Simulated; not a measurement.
**Varying the input for CaZn**

All trials start from this input:

```yaml
crystal:
  lattice:
    - [0.0, 3.088715, 3.088715]
    - [3.088715, 0.0, 3.088715]
    - [3.088715, 3.088715, 0.0]
  atoms:
    - { symbol: Ca, position: [0.0, 0.0, 0.0] }
    - { symbol: Zn, position: [0.5, 0.5, 0.5] }
basis:
  ecutwfc: 420
kpoints:
  mp_grid: { grid: [4, 4, 4] }
hamiltonian:
  xc: pbe
scf:
  occupations: { method: gaussian, width: 0.1 }
output:
  forces: true
  stress: true
  eigenvalues: true
```

Command:

```bash
dft run input.yaml --threads 1 --pin off --max-ram 1331MiB --backend cpu --events-out ev --progress --plain --runs-dir out
```

The run converges in 7 SCF iterations on 8 irreducible k-points: pressure -0.22 GPa, no gap.

The inputs are trials, many of them unsound on purpose. Their numbers show the effect of the settings and aren't properties of the material. Each trial's input is given as a difference from the reference's; energies are extrapolated to zero smearing where there is one, and pressure is positive in compression.

Question: Trial 1 (atoms moved):

```diff
 crystal:
   atoms:
-    - { symbol: Ca, position: [0.0, 0.0, 0.0] }
-    - { symbol: Zn, position: [0.5, 0.5, 0.5] }
+    - { symbol: Ca, position: [-0.008718203, -0.0296635838, 0.0623788367] }
+    - { symbol: Zn, position: [0.4299933299, 0.5351890033, 0.5613711388] }
 basis:
+  xc_grid: 4
```

What happens?

Answer: The run converges in 7 SCF iterations on 36 irreducible k-points: energy 44.1 meV per atom above the reference, pressure 0.29 GPa, largest force 0.631 eV/Å, no gap.

Question: Trial 2:

```diff
 crystal:
   lattice:
-    - [0.0, 3.088715, 3.088715]
-    - [3.088715, 0.0, 3.088715]
-    - [3.088715, 3.088715, 0.0]
+    - [3.088715, 0.0, 3.088715]
+    - [0.0, 3.088715, 3.088715]
+    - [3.088715, 3.088715, 0.0]
 basis:
-  ecutwfc: 420
+  ecutwfc: high
+  xc_grid: 3
 kpoints:
-  mp_grid: { grid: [4, 4, 4] }
+  mp_grid: { grid: [2, 4, 2], shift: [0.25, 0.25, 0.25] }
 scf:
+  lower_state_search: "off"
+  eigensolver: { real_solve: false }
+  max_iter: 72
```

What does the program give?

Answer: The program refuses the input:

```text
Error: YAML parse error: error: line 10 column 12: expected `<number> [<unit>]`, got `high`
```

Next try, with these keys changed back:

```diff
 basis:
-  ecutwfc: high
+  ecutwfc: 420
```

The run converges in 7 SCF iterations on 12 irreducible k-points: energy 138 meV per atom below the reference, pressure -0.52 GPa, no gap. It warns that the mesh lowers the symmetry.

Question: Trial 3:

```diff
 basis:
-  ecutwfc: 420
+  ecutwfc: 300
 kpoints:
-  mp_grid: { grid: [4, 4, 4] }
+  mp_grid: { kspacing: 0.8 }
 hamiltonian:
+  hubbard: { sites: [{ species: Zn, l: d, u: 7.9, j: 1.0 }] }
+  dispersion: d3bjatm
 scf:
-  occupations: { method: gaussian, width: 0.1 }
+  occupations: { method: methfessel_paxton, width: "0.01 Ry" }
+  lower_state_search: standard
+  eigensolver: { kind: davidson, full_accuracy: true }
+  max_iter: 90
+relax:
+  adjacent_minimum: "off"
+  f_tol: 0.07
+  max_steps: 5
```

How does this run end?

Answer: The relaxation ends after 1 step and 7 SCF iterations, 0.00 meV per atom in free energy under its start, at 29.47 Å³/atom: pressure -0.95 GPa, no gap. It warns that the cutoff lies under the recommended one, 420 eV for these potentials; that the count of filled bands differs between k-points; that the SCF threshold is loose for the stress. Under a U the state reached may not be the lowest.

Question: Trial 4:

```diff
 basis:
-  ecutwfc: 420
+  ecutwfc: 320
 kpoints:
-  mp_grid: { grid: [4, 4, 4] }
+  mp_grid: { kspacing: 1.3 }
```

What happens?

Answer: The run converges in 6 SCF iterations on 3 irreducible k-points: energy 364 meV per atom below the reference, pressure -1.36 GPa, no gap. It warns that the cutoff lies under the recommended one, 420 eV for these potentials.

Question: Trial 5:

```diff
 kpoints:
+  band_path: { path: [[0, 0, 0], [0.5, 0, 0], [0.5, 0.5, 0.5]], npoints: 4 }
```

How does this run end?

Answer: The run converges in 7 SCF iterations on 8 irreducible k-points: the reference's energy to 0.01 meV per atom, pressure -0.22 GPa, no gap.

Question: Trial 6:

```diff
 kpoints:
-  mp_grid: { grid: [4, 4, 4] }
+  mp_grid: { grid: [1, 1, 1], shift: [0.5, 0.5, 0.5] }
 hamiltonian:
-  xc: pbe
+  xc: blyp
 scf:
+  max_iter: 30
+  convergence: { dr2_threshold: "1e-8 eV" }
```

How does this run end?

Answer: The run converges in 8 SCF iterations on 1 irreducible k-point: pressure 0.81 GPa, gap on the sampled k-points 2.67 eV (the reference is a metal, so it comes from the sampling or the changed settings). It warns that the SCF threshold is loose for the stress.

Question: Trial 7:

```diff
 kpoints:
-  mp_grid: { grid: [4, 4, 4] }
+  mp_grid: { grid: [2, 2, 2] }
 scf:
-  occupations: { method: gaussian, width: 0.1 }
+  occupations: { method: fixed }
+  max_iter: 51
```

What does the program give?

Answer: The run converges in 6 SCF iterations on 3 irreducible k-points: energy 194 meV per atom below the reference, pressure -0.56 GPa, no gap. It warns that bands overlap at the filling; that the bands looked metallic on the way.

Question: Trial 8:

```diff
-basis:
-  ecutwfc: 420
+basis: {}
 hamiltonian:
+  dispersion: d3bj
+accuracy: medium
```

What does the program give?

Answer: The run converges in 7 SCF iterations on 8 irreducible k-points: pressure -1.69 GPa, no gap.

Question: Trial 9 (strained):

```diff
 crystal:
   lattice:
-    - [0.0, 3.088715, 3.088715]
-    - [3.088715, 0.0, 3.088715]
-    - [3.088715, 3.088715, 0.0]
+    - [-0.1247472847, 3.135362804, 3.1567871649]
+    - [3.0030397059, -0.0188046205, 3.0508445006]
+    - [2.9993644201, 3.025744854, -0.0151293347]
 basis:
-  ecutwfc: 420
+  ecutwfc: "39 Ry"
 kpoints:
-  mp_grid: { grid: [4, 4, 4] }
+  mp_grid: { kspacing: 1.3 }
 hamiltonian:
+  hubbard: { sites: [{ species: Zn, l: d, u: 4.1, j: 0.35 }] }
+  dispersion: none
 scf:
+  convergence: { dr2_threshold: "1e-12 eV" }
```

What does the program give?

Answer: The run converges in 10 SCF iterations on 8 irreducible k-points: pressure -1.35 GPa, no gap. It warns that the count of filled bands differs between k-points.

Question: Trial 10:

```diff
 basis:
-  ecutwfc: 420
+  ecutwfc: 630
 scf:
-  occupations: { method: gaussian, width: 0.1 }
+  occupations: { method: gaussian, width: 0.02 }
+  max_iter: 70
+magnetization:
+  spin_polarized: true
+  initial_magnetization: 5.0
+  spin_locking: { lock_magnetization: hard }
+temperature: 300
```

What does the program give?

Answer: The program refuses the input:

```text
Error: YAML parse error: error: line 26 column 1: unknown field `temperature`, expected one of crystal, accuracy, basis, kpoints, hamiltonian, magnetization, projection, total_charge, correlation, batch, efield, external_charges, scf, relax, neb, saddle, md, ramp, phonons, dielectric, real_time …
```

Next try, without the unknown key:

```diff
-temperature: 300
```

The run converges in 11 SCF iterations on 8 irreducible k-points: energy 5.41 eV per atom above the reference, pressure 6.44 GPa, no gap, cell moment 5.00 μB. It warns that the SCF threshold is loose for the stress.

Wall-clock times with 2 atoms in the input, where recorded: BLYP single point, 1.6 s; PBE+D3(BJ) single point, 1.8 s; PBE single point (7 runs), 1.4 to 7.1 s each; PBE+D3(BJ)+ATM+U relaxation, 3.2 s; PBE+U single point, 4.5 s. They ran on one thread (processor not recorded). This isn't a like-for-like benchmark. The program was a development build.
